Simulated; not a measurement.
Here is an unrelaxed guess for PdPt3S8.

```xyz
12
Lattice="5.6564 -3.5863 0.0000 5.6564 3.5863 0.0000 0.0000 0.0000 6.2117" Properties=species:S:1:pos:R:3 pbc="T T T"
Pd    5.6564    0.0000    0.0000
Pt    0.0000    0.0000    0.0000
Pt    5.6564   -1.7932    3.1059
Pt    5.6564    1.7932    3.1059
S     4.4101    1.7932    1.0353
S     4.4101   -1.7932    1.0353
S    10.0664    0.0000    4.1411
S     4.4101    0.0000    4.1411
S     1.2463    0.0000    2.0706
S     6.9027    0.0000    2.0706
S     6.9027   -1.7932    5.1764
S     6.9027    1.7932    5.1764
```

The calculation used an electronic-structure code, DFT PBE, scalar-relativistic, plane waves, PAW. Plane waves to 420 eV, a k mesh through Γ of 4×4×4 on the computed 12-atom cell and Gaussian smearing (0.10 eV); no spin polarisation.

Formation energies are uncorrected and refer to the elements' standard structures at the same level.

Problem. Estimate its pressure, forces and energy as it stands.

Solution. The pressure is -1.6 GPa (the mean over three directions, positive in compression), the largest force is 0.33 eV/Å, and the energy is −0.32 eV/atom against the elements. The shortest distance is 2.42 Å.

Problem. How much does it gain on relaxing, and where does it end?

Solution. Relaxing gains under 0.03 eV/atom in 14 ionic steps and ends at −0.326 eV/atom on the finer mesh. The symmetry stays C2/m (No. 12). The volume per atom grows by 13.2 %, from 21.0 to 23.8 Å³. The shortest distance goes from 2.42 Å (Pd–S and Pt–S) to 2.40 Å (Pt–S). Conventional cell: a = 12.905 Å, b = 7.145 Å, c = 6.187 Å, β = 90.0°. Pd has 6 S at 2.40–2.41 Å; Pt on a site of symmetry 2/m has 6 S at 2.40 Å; S on a site of symmetry 1 is surrounded by 2 Pt at 2.40 Å and 1 Pd at 2.41 Å; 3 more sites not described.

The last run used a 6×6×6 mesh for its 12-atom cell and Gaussian smearing of 0.02 eV. Weakly bound directions are ill-defined at this level, which has no dispersion term. Spin–orbit coupling, which can matter for Pt, is left out. The reference form of S is held partly by dispersion forces, which this level lacks. The relaxation can't lower the symmetry of the start. Symmetry constrained the relaxation, so the result can be a saddle point.

Wall time of the runs with 12 atoms in the input, where recorded: PBE single point, 19 s; PBE cell relaxation (2 runs), 1.9 to 10 min each. They ran on 4 threads of Intel Xeon at 2.5 GHz (Skylake/Cascade Lake). Launch command: `dft run input.yaml --threads 4 --pin off --max-ram 8192MiB --backend cpu --events-out ev --progress --plain --runs-dir out`. This isn't a like-for-like benchmark. The hosts were shared, so the times are rough. The program was a development build.
